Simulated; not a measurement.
3 cells of LiF

Calculated by all-electron LAPW (development build of 0.2): PBE, scalar-relativistic, point nuclei, basis target 0.025 meV an atom. This is a sparse mesh, and the values belong to it. Atoms are numbered as listed.

Cell A: LiF in a typed cell, space group Fm-3m, 7.82 Å³ an atom. Sampling: 4×4×4 Γ-centred k-points, fixed occupations. No spin polarisation.

```xyz
2
Lattice="0.0000 1.9847 1.9847 1.9847 0.0000 1.9847 1.9847 1.9847 0.0000" Properties=species:S:1:pos:R:3 pbc="T T T"
Li    0.0000    0.0000    0.0000
F     1.9847    1.9847    1.9847
```

Cell B: LiF in a typed cell, space group I4mm, 8.06 Å³ an atom. Sampling: 4×4×4 Γ-centred k-points, fixed occupations. No spin polarisation.

Lattice in Å, fractional positions:
```yaml
crystal:
  lattice:
    - [0.00000, 2.00500, 2.00500]
    - [2.00500, 0.00000, 2.00500]
    - [2.00500, 2.00500, 0.00000]
  atoms:
    - { symbol: Li, position: [0.99002, 0.00998, 0.00998] }
    - { symbol: F, position: [0.50000, 0.50000, 0.50000] }
```

Cell C: LiF in a typed cell, space group Fm-3m, 8.30 Å³ an atom. Sampling: 4×4×4 Γ-centred k-points, fixed occupations. No spin polarisation.

```xyz
2
Lattice="0.0000 2.0249 2.0249 2.0249 0.0000 2.0249 2.0249 2.0249 0.0000" Properties=species:S:1:pos:R:3 pbc="T T T"
Li    0.0000    0.0000    0.0000
F     2.0249    2.0249    2.0249
```

**Question.** Order the cells by pressure, lowest first, and give each cell's largest force.

**Answer.** C: 0.88 GPa, 0.00 eV/Å; B: 3.16 GPa, 0.07 eV/Å; A: 5.67 GPa, 0.00 eV/Å.

In full, cell A:

All forces vanish by symmetry or stay under 0.004 eV/Å.

Stress tensor (GPa, compression positive), pressure 5.67 GPa:
```
5.67 0.00 0.00
0.00 5.67 0.00
0.00 0.00 5.67
```

In full, cell B:

Forces (eV/Å): Li1 (-0.070, 0.000, 0.000); F2 (0.070, 0.000, 0.000).

Pressure 3.16 GPa; stress xx yy zz yz xz xy (GPa, compression positive): 3.33 3.08 3.08 0.00 0.00 0.00.

In full, cell C:

All forces vanish by symmetry or stay under 0.004 eV/Å.

Pressure 0.88 GPa; stress xx yy zz yz xz xy (GPa, compression positive): 0.88 0.88 0.88 0.00 0.00 0.00.

Cost: 3 timed runs behind this (PBE single point; inputs of 2 atoms) took 3 to 11 s of wall time each, on one thread (processor not recorded). Launch command: `dft run in.yaml --backend cpu --pin off --plain --threads 1 --events-out e.ndjson --runs-dir o`. The hosts were shared, so the times are rough.
